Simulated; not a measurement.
Relaxed-ion elastic tensor of AlRu (rock salt, space group No. 225) in GPa (Voigt order), the unnamed program at the PBEsol level (PAW); density 7.10 g/cm³, 14.98 Å³ per atom.

```
  347   60.5   60.5    0.0    0.0    0.0
 60.5    347   60.5    0.0    0.0    0.0
 60.5   60.5    347    0.0    0.0    0.0
  0.0    0.0    0.0  -78.2    0.0    0.0
  0.0    0.0    0.0    0.0  -78.2    0.0
  0.0    0.0    0.0    0.0    0.0  -78.2
```

Is the crystal mechanically stable?

No: the smallest eigenvalue of C is -78.2 GPa.

Space group Fm-3m (rock salt). The start of the workflow was typed in or built on a structure type; neither database checked (COD, Materials Project) lists it. COD files the formula under space group No. 221, so this cell is another polymorph or a model. Its standing as an ambient phase is unchecked. The PBEsol relaxation kept the symmetry of its start. At this level the phase is mechanically unstable. The run is not spin-polarised. Its formation energy is positive at this level, so the cell may be metastable or incomplete. As this level gives no gap, shear constants depend on the k-mesh and smearing (Fermi–Dirac, 0.1 eV here).

Potentials: the earlier of the program's two PAW sets. The files were generated under PBE; for other functionals the program regenerates the frozen cores, and for LDA and PBEsol the local potential too.
